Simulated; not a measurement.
Input file for the program:

Input:
```yaml
crystal:
  lattice:
    - [2.2117828779, -3.7463291603, 0.0]
    - [2.2117828779, 3.7463291603, 0.0]
    - [0.0, 0.0, 4.4339462196]
  atoms:
    - { symbol: Ga, position: [0.6559341566, 0.3440658434, 0.4152890532] }
    - { symbol: Ga, position: [0.3440658434, 0.6559341566, 0.5847109468] }
    - { symbol: Ga, position: [0.8440658434, 0.1559341566, 0.9152890532] }
    - { symbol: Ga, position: [0.1559341566, 0.8440658434, 0.0847109468] }
kpoints:
  mp_grid: { grid: [11, 11, 9] }
  band_path:
    path:
      - [[0.0, 0.0, 0.0], [-0.5, 0.5, 0.0], [-0.3371391114, 0.6628608886, 0.0]]  # Γ-Y-C_0
      - [[0.3371391114, 0.3371391114, 0.0], [0.0, 0.0, 0.0], [0.0, 0.0, 0.5], [0.3371391114, 0.3371391114, 0.5]]  # Σ_0-Γ-Z-A_0
      - [[-0.3371391114, 0.6628608886, 0.5], [-0.5, 0.5, 0.5], [-0.5, 0.5, 0.0]]  # E_0-T-Y
      - [[0.0, 0.0, 0.0], [0.0, 0.5, 0.0], [0.0, 0.5, 0.5], [0.0, 0.0, 0.5], [-0.5, 0.5, 0.5]]  # Γ-S-R-Z-T
    npoints: 10
basis: { xc_grid: 2 }
hamiltonian:
  xc: lda
  pseudopotentials: { kind: paw }
scf:
  n_extra_bands: 8
  convergence: { dr2_threshold: 0.0000000001 }
  occupations: { method: gaussian, width: 0.1 }
checkpoint: { write: metal.run }
output:
  forces: true
  stress: true
  eigenvalues: true
  cutoff_correction: 700 eV
  dos:
    e_range: [-15.0, 12.0]
    de: 0.05
    nscf_kmesh: { grid: [16, 16, 14] }
    projected: { site_lists: { cell: [Ga] } }
```

Output (shortened):

```
Pseudopotential: Ga, paw, valence charge 13
Functional definition: SPW92
Crystal: 4 atoms, lattice volume = 73.480 Å³
Basis set: ecut = 420 eV, 1477 PW (Γ), exchange–correlation on 60×60×60 points (8 copies of the dense FFT grid, shifted against one another)
Bands: 34, of which v1, the nominal top of the filled ones, is band 26 counted from 1 (25 counted from 0)
Symmetry: 8 space group operations
Space group: Cmce (ITA 64), of the structure as read, at distance tolerance 4.2e-5 Å
k-points: 180 of 1089
SCF iter   1: F=—  HF=-14827.927463 eV  |F-HF|=—  |Δ(HF+E_count)|=         —  Δρ=5.77e-3  dr2=8.34e-3  ethr=1.77e-3  ⟨swp⟩=5.4  Hψ=23005  notcnv=0  defer=42
preconditioner: auto → Kerker (q_TF=auto, 2.576 Å⁻¹)
SCF iter   2: F=—  HF=-14827.924768 eV  |F-HF|=—  |Δ(HF+E_count)|=   2.69e-3  Δρ=2.65e-3  dr2=2.78e-3  ethr=1.60e-5  ⟨swp⟩=2.0  Hψ=11890  notcnv=0  defer=51
SCF iter   3: F=—  HF=-14827.924185 eV  |F-HF|=—  |Δ(HF+E_count)|=   5.83e-4  Δρ=1.32e-3  dr2=6.72e-4  ethr=5.35e-6  ⟨swp⟩=2.0  Hψ=10390  notcnv=0  defer=51
SCF iter   4: F=—  HF=-14827.923968 eV  |F-HF|=—  |Δ(HF+E_count)|=   2.17e-4  Δρ=2.60e-4  dr2=5.54e-5  ethr=1.29e-6  ⟨swp⟩=2.6  Hψ=10322  notcnv=0  defer=51
SCF iter   5: F=—  HF=-14827.923948 eV  |F-HF|=—  |Δ(HF+E_count)|=   2.01e-5  Δρ=6.70e-5  dr2=2.74e-6  ethr=1.07e-7  ⟨swp⟩=2.0  Hψ=10389  notcnv=0  defer=51
SCF iter   6: F=—  HF=-14827.923948 eV  |F-HF|=—  |Δ(HF+E_count)|=   3.14e-7  Δρ=2.09e-5  dr2=4.56e-7  ethr=5.27e-9  ⟨swp⟩=2.0  Hψ=9321  notcnv=0  defer=51
SCF iter   7: F=—  HF=-14827.923948 eV  |F-HF|=—  |Δ(HF+E_count)|=   5.55e-8  Δρ=6.30e-6  dr2=4.11e-8  ethr=8.76e-10  ⟨swp⟩=2.0  Hψ=10379  notcnv=0  defer=51
SCF iter   8: F=—  HF=-14827.923948 eV  |F-HF|=—  |Δ(HF+E_count)|=   4.05e-9  Δρ=1.18e-6  dr2=1.99e-9  ethr=7.90e-11  ⟨swp⟩=2.0  Hψ=6681  notcnv=0  defer=51
SCF iter   9: F=-14827.923948 eV  HF=-14827.923948 eV  |F-HF|=2.00e-11  |Δ(HF+E_count)|=  3.20e-10  Δρ=2.61e-7  dr2=7.55e-11  ethr=1.00e-12  ⟨swp⟩=6.5  Hψ=31178  notcnv=0
SCF 1 converged in 9 iterations: F = -14827.923948 eV  dr2 = 7.55e-11
NSCF: frozen V_eff on 114 k-points
NSCF: frozen V_eff on 584 k-points
SCF converged after 9 iterations
Free energy (F): -14827.923948 eV
Harris-Foulkes:  -14827.923948 eV  (|F-HF|=2.00e-11)
Internal energy: -14827.919235 eV  (E = F + TS)
E sigma→0 (E₀):  -14827.921591 eV
Entropy (-TS):   -0.004713 eV (-1.178 meV/atom)
Estimated correction to a cutoff of 700 eV: -0.004543 eV
Fermi energy:    9.504022 eV
--- Per-component energies (eV) ---
  E_band       = -161.858561
  E_kinetic    = 466.084650
  E_local      = -7434.651706  (includes V_loc(G=0)·N_el)
  E_nonlocal   = 1698.086717
  E_hartree    = 3492.231990
  E_xc         = -278.453348
  E_vxc        = -238.098391  (∫ρ·V_xc dr)
  E_paw        = -7640.812924  (= ΣΔE_a)
  E_vpaw       = -1637.743309  (= ΣTr[D̂ρ^β])
  E_aug_tail   = -0.000493  (compensation charges beyond the density's cutoff)
  E_ewald      = -5137.318041
  E_core_change = 6.913920  (= ΣΔE_core)
  E_smearing   = -0.004713  (= −TS)
  E_closure    = 0.000000  (closes the sum)
  Σ components = -14827.923948   (vs F -14827.923948, Δ=0.00e0)
  [band-id]    e_kinetic+e_local+e_nonlocal+2·e_hartree+e_vxc+e_vpaw+e_augmentation_tail = -161.858551   (vs E_band -161.858561, Δ=1.00e-5)
--- Forces (eV/Å), atoms counted from 1 ---
  atom   1  Ga     0.00000000    -0.00029973     0.00075262
  atom   2  Ga     0.00000000     0.00029973    -0.00075262
  atom   3  Ga     0.00000000     0.00029973     0.00075262
  atom   4  Ga     0.00000000    -0.00029973    -0.00075262
  max |Σ_I F_I| component: 5.55e-17 eV/Å
--- Stress (GPa, compression-positive) ---
        0.009047       0.000000       0.000000
        0.000000      -0.007082       0.000000
        0.000000       0.000000       0.000111
  P = ⅓ Tr σ = 0.0007 GPa (0.007 kbar)
--- Band table (eV; the first three rows and the last of 180) ---
  k-point 0: bands = ["-5.7736", "-5.7636", "-5.7258", "-5.7079", "-5.6838", "-5.6586", "-5.5872", "-5.5259", "-5.5008", "-5.4839", "-5.4658", "-5.4622", "-5.4447", "-5.4014", "-5.3732", "-5.3188", "-5.2569", "-5.2480", "-5.2096", "-5.1254", "-1.9869", …
  k-point 1: bands = ["-5.7711", "-5.7665", "-5.7187", "-5.7147", "-5.6838", "-5.6531", "-5.5901", "-5.5555", "-5.4874", "-5.4837", "-5.4716", "-5.4584", "-5.4304", "-5.3927", "-5.3878", "-5.3054", "-5.2567", "-5.2470", "-5.2111", "-5.1298", "-1.8910", …
  k-point 2: bands = ["-5.7760", "-5.7459", "-5.7275", "-5.7203", "-5.6831", "-5.6487", "-5.5915", "-5.5726", "-5.5212", "-5.5203", "-5.4376", "-5.4315", "-5.4147", "-5.3893", "-5.3885", "-5.2826", "-5.2554", "-5.2457", "-5.2158", "-5.1433", "-1.6029", …
  k-point 179: bands = ["-5.8042", "-5.7803", "-5.7082", "-5.6979", "-5.6967", "-5.6796", "-5.6379", "-5.6088", "-5.5223", "-5.4827", "-5.4141", "-5.4077", "-5.3626", "-5.3511", "-5.3463", "-5.3227", "-5.2526", "-5.2374", "-5.2050", "-5.1852", "1.2393", …
```

Cost: very roughly 110 core-seconds on shared cores.

The LDA relaxation kept the symmetry of its start. Scalar-relativistic: spin–orbit coupling is off unless named, which matters more the heavier the elements.

Potentials: the later of the program's two PAW sets.

The program is a plane-wave DFT code.
